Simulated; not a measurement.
RbNaF2, ordered on the rocksalt lattice (R-3m) with 4 atoms a cell, relaxed with r2SCAN, was run under altered settings. All numbers are computed, without spin polarisation but where a row says otherwise.

```
CELL_PARAMETERS angstrom
1.78683 1.03162 6.06827
-1.78683 1.03162 6.06827
0.00000 -2.06325 6.06827
ATOMIC_POSITIONS crystal
Na 0.00000 0.00000 0.00000
Rb 0.50000 0.50000 0.50000
F 0.26547 0.26547 0.26547
F 0.73453 0.73453 0.73453
```

The base run's other keys:
```yaml
kpoints:
  mp_grid: { grid: [6, 6, 6] }
hamiltonian:
  xc: r2scan
scf:
  occupations: { method: fixed }
  n_extra_bands: 5
```

It takes 6 iterations with 1745 plane waves at 500 eV and 32 k points, and leaves a mean stress of +0.02 GPa. The gap over this mesh is 6.590 eV.

Outcomes, with energy and stress as changes against the base:
```csv
setting,outcome,ΔF (meV/atom),Δ mean stress (GPa),gap on the mesh (eV),iterations
scf.occupations: cold 0.05,converged,0.0,0.00,6.590,6
scf.max_iter: 1,not converged,–,–,–,1
"kpoints.mp_grid.grid: [8, 8, 1]","converged, warned",+1.6,+0.01,6.590,6
basis.ecutrho_ratio: 8,converged,0.0,0.00,6.590,6
scf.n_extra_bands: 5000,refused,–,–,–,–
scf.mixing.beta: 1.0,converged,0.0,0.00,6.590,6
basis.ecutwfc: 500,converged,0.0,0.00,6.590,6
scf.mixing.preconditioner: resta,converged,0.0,0.00,6.590,6
"kpoints.mp_grid.grid: [1, 1, 8]","converged, warned",+311,+5.31,6.502,7
scf.occupations: gaussian 1.5,converged,0.0,0.00,6.590,6
hamiltonian.xc: hse6,refused,–,–,–,–
hamiltonian.xc: pw91,refused,–,–,–,–
```
A dash marks a value that wasn't obtained or can't be compared. Stress is positive in compression. Its mean hides that meshes of lower symmetry stress the axes unequally.

- scf.max_iter: 1. The run did not converge. It stopped after 1 iteration; the base needs 6. Nothing that it printed is a property of the solid. Error: did not converge after 1 iteration: tau_residual = 5.43e-2 (threshold 1.00e-7), under the density mixer `msr1`, which `scf.mixing.algorithm: auto` chose by the deck's other keys (type `scf.mixing.algorithm: msr1` to keep it) […]
- kpoints.mp_grid.grid: [8, 8, 1]. The free energy moves by +1.6 meV an atom, the mean stress by +0.01 GPa and the gap on the mesh by 0.000 eV (to 6.590). The mesh breaks the crystal's symmetry, so the stress, and any force that symmetry no longer fixes, lose it too. The mesh is too coarse. Warned: symmetry narrowed by mesh.
- scf.n_extra_bands: 5000. The program doesn't start. Error: inconsistent input (scf.n_extra_bands, basis.ecutwfc, kpoints): n_bands = 5016 exceeds the smallest per-k basis n_pw = 1687 (k-point 16, counted from 0 among those solved) — raise basis.ecutwfc or lower scf.n_extra_bands
- kpoints.mp_grid.grid: [1, 1, 8]. The free energy moves by +311 meV an atom, the mean stress by +5.31 GPa (single components by up to 19.8) and the gap on the mesh by -0.088 eV (to 6.502). The mesh breaks the crystal's symmetry, so the stress, and any force that symmetry no longer fixes, lose it too. The mesh is too coarse. Warned: symmetry narrowed by mesh.
- hamiltonian.xc: hse6. The input is refused before any iteration. Error: YAML parse error: line 14 column 7: hamiltonian.xc: unknown variant `hse6`, expected one of […]
- hamiltonian.xc: pw91. It is rejected at once. Error: YAML parse error: line 14 column 7: hamiltonian.xc: unknown variant `pw91`, expected one of […]

Within 1 meV an atom, 0.1 GPa and 0.005 eV of the base stay: scf.occupations: cold 0.05; basis.ecutrho_ratio: 8; scf.mixing.beta: 1.0; basis.ecutwfc: 500; scf.mixing.preconditioner: resta; scf.occupations: gaussian 1.5.

Run times: 10 of the runs behind this (inputs of 4 atoms; 1 unconverged or failed) lasted 1.1 to 3.3 s of wall time each (median 2.4 s), on 4 threads (processor not recorded). For example: r2SCAN single point, 3.1 s. Launch command: `dft run input.yaml --threads 4 --pin off --max-ram 3686MiB --backend cpu --events-out ev --progress --plain --runs-dir out`. The program was a development build.
